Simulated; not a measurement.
## LiSnH₆N₃: Field gradients at the nuclei

The cell is a Materials Project structure (computed, not necessarily an observed phase), taken as it stands.

```cif
data_LiSnH6N3
_symmetry_space_group_name_H-M 'P2_1/c'
_symmetry_Int_Tables_number 14
_cell_length_a 8.8074
_cell_length_b 7.7850
_cell_length_c 12.1010
_cell_angle_alpha 90.000
_cell_angle_beta 131.614
_cell_angle_gamma 90.000
loop_
_atom_site_label
_atom_site_type_symbol
_atom_site_symmetry_multiplicity
_atom_site_Wyckoff_symbol
_atom_site_fract_x
_atom_site_fract_y
_atom_site_fract_z
Li Li 4 e 0.8691 0.0090 0.5251
Sn Sn 4 e 0.1777 0.1631 0.2111
H9 H 4 e 0.3779 0.0678 0.7248
H13 H 4 e 0.2420 0.9871 0.7563
H17 H 4 e 0.3779 0.1917 0.4991
H21 H 4 e 0.1696 0.3002 0.4134
H25 H 4 e 0.7742 0.1625 0.9855
H29 H 4 e 0.8112 0.2250 0.1302
N33 N 4 e 0.2325 0.0673 0.6846
N37 N 4 e 0.2240 0.1847 0.4118
N41 N 4 e 0.8618 0.2416 0.0756
```

One atom of each set is listed.

Method: Kohn–Sham DFT, r2SCAN, plane waves and PAW, scalar-relativistic, 500 eV cutoff, Γ-centred 4×4×3 k-points, Fermi–Dirac smearing 0.02 eV.

V_zz is the principal component of the electric field gradient with the largest magnitude, η = (V_xx − V_yy)/V_zz and C_Q = eQV_zz/h.

6Li: I = 1, Q = -0.8080 mb; ²H: I = 1, Q = 2.858 mb; ¹⁴N: I = 1, Q = 20.44 mb. Quadrupole moments are those of Pyykkö's year-2017 table.

Q: Which values are expected at the nuclei?

A: 

```json
{"site": "Li", "atoms": "4", "first shell": "4 N at 2.05–2.44 Å", "V_zz (10²¹ V/m²)": "0.31", "η": "0.39", "C_Q (MHz)": "-0.006"}
{"site": "Sn", "atoms": "4", "first shell": "3 N at 2.18–2.22 Å", "V_zz (10²¹ V/m²)": "-27.9", "η": "0.08", "C_Q (MHz)": "–"}
{"site": "H9", "atoms": "4", "first shell": "1 N at 1.02 Å", "V_zz (10²¹ V/m²)": "3.60", "η": "0.09", "C_Q (MHz)": "0.249"}
{"site": "H13", "atoms": "4", "first shell": "1 N at 1.03 Å", "V_zz (10²¹ V/m²)": "3.64", "η": "0.10", "C_Q (MHz)": "0.252"}
{"site": "H17", "atoms": "4", "first shell": "1 N at 1.03 Å", "V_zz (10²¹ V/m²)": "3.58", "η": "0.09", "C_Q (MHz)": "0.248"}
{"site": "H21", "atoms": "4", "first shell": "1 N at 1.02 Å", "V_zz (10²¹ V/m²)": "3.62", "η": "0.09", "C_Q (MHz)": "0.250"}
{"site": "H25", "atoms": "4", "first shell": "1 N at 1.02 Å", "V_zz (10²¹ V/m²)": "3.63", "η": "0.10", "C_Q (MHz)": "0.251"}
{"site": "H29", "atoms": "4", "first shell": "1 N at 1.02 Å", "V_zz (10²¹ V/m²)": "3.74", "η": "0.10", "C_Q (MHz)": "0.258"}
{"site": "N33", "atoms": "4", "first shell": "2 H at 1.02–1.03 Å, 1 Li at 2.14 Å, 1 Sn at 2.22 Å; also 1 Li at 2.44 Å", "V_zz (10²¹ V/m²)": "-5.85", "η": "0.80", "C_Q (MHz)": "-2.89"}
{"site": "N37", "atoms": "4", "first shell": "2 H at 1.02–1.03 Å, 1 Li at 2.09 Å, 1 Sn at 2.19 Å", "V_zz (10²¹ V/m²)": "-6.16", "η": "0.70", "C_Q (MHz)": "-3.04"}
{"site": "N41", "atoms": "4", "first shell": "2 H at 1.02 Å, 1 Li at 2.05 Å, 1 Sn at 2.18 Å", "V_zz (10²¹ V/m²)": "-6.28", "η": "0.67", "C_Q (MHz)": "-3.11"}
```

At H9, H13, H17, H21, H25 and H29 V_zz points along its bond to N (within 2°) in each case. At Sn V_zz stands upright on the plane through its three neighbours (within 8°).

Sn has no stable isotope with a ground-state quadrupole moment in the table, so no C_Q is given.

The largest force is 0.3 eV/Å, so the atoms aren't at the calculated equilibrium and relaxing them would move these values. Without spin–orbit coupling (the program notes it for Sn) the gradients can shift by some per cent, and by up to a factor of two, as the program warns. With these PAW files V_zz is typically within 2 to 3 % of all-electron values, but misses above 10 % occur on Li, Sn.

Hardware: 1 thread of Arm Neoverse N1 (aarch64; 8 cores open to the job, memory cap 2.5 GiB, no GPU), a shared host with a load of 0.5 a core. Wall time 11 min, CPU time 11 min, peak memory 2.4 GiB.
